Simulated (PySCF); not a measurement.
**Al2(mu-F)2(OH)4, a dimer held together by two bridging F atoms (H4Al2F2O4; SMILES, with the bridges left out: [OH][Al]([OH])[F].[OH][Al]([OH])[F]): values from several kinds of calculation**

**Molecular properties.** Highest occupied level: -10.57 eV (CAM-B3LYP/def2-TZVP, PySCF) [1]. Highest occupied level: -10.87 eV (M06-2X/def2-TZVP, PySCF) [2]. Highest occupied level: -7.27 eV (PBE/def2-TZVP, PySCF) [1]. Orbital gap: 10.97 eV (CAM-B3LYP/def2-TZVP, PySCF) [1]. Orbital gap: 11.07 eV (M06-2X/def2-TZVP, PySCF) [2]. Orbital gap: 5.97 eV (PBE/def2-TZVP, PySCF) [1].

[1] gas phase, geometry B3LYP-D3(BJ)/def2-SVP. [2] gas phase, geometry PBE0-D3(BJ)/def2-SVP.

Levels differ between rows, so values are not all on one footing.
